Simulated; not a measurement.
IrO2:
```yaml
crystal:
  lattice:
    - [4.48691, 0.00000, 0.00000]
    - [0.00000, 4.48691, 0.00000]
    - [0.00000, 0.00000, 3.16222]
  atoms:
    - { symbol: Ir, position: [0.00000, 0.00000, 0.00000] }
    - { symbol: Ir, position: [0.50000, 0.50000, 0.50000] }
    - { symbol: O, position: [0.30871, 0.30871, 0.00000] }
    - { symbol: O, position: [0.80871, 0.19129, 0.50000] }
    - { symbol: O, position: [0.19129, 0.80871, 0.50000] }
    - { symbol: O, position: [0.69129, 0.69129, 0.00000] }
```

Relaxed with r²SCAN. Special points in fractions of this cell's reciprocal vectors: Γ (0.000, 0.000, 0.000); X (0.000, 0.500, 0.000); M (0.500, 0.500, 0.000); Z (0.000, 0.000, 0.500); R (0.000, 0.500, 0.500); A (0.500, 0.500, 0.500).

### Question
List the band energies nearest the Fermi level at these points for r²SCAN with spin–orbit coupling (plane waves, PAW).

### Answer
In eV from the Fermi level; about four levels below and three above (degenerate sets whole), none deeper than 8.9 eV; points with the same levels are listed once.

```csv
k,below,above
Γ,-2.37 -2.37 -1.94 -1.94,1.18 1.18 1.28 1.28
X,-0.27 -0.27 -0.27 -0.27,3.90 3.90 3.90 3.90
M,-2.29 -2.29 -2.29 -2.29,0.17 0.17 0.17 0.17
Z,-0.85 -0.85 -0.85 -0.85,0.25 0.25 0.25 0.25
R,-2.19 -2.19 -1.86 -1.86,0.32 0.32 0.69 0.69
A,-0.48 -0.48 -0.48 -0.48,2.67 2.67 2.67 2.67
```

Space group P4_2/mnm (rutile). The r²SCAN relaxation kept the symmetry of its start; of distortions, only those at the zone centre were tested. The run is not spin-polarised. The volume moved by -15 % from the start of the relaxation.

Potentials: the later of the program's two PAW sets.
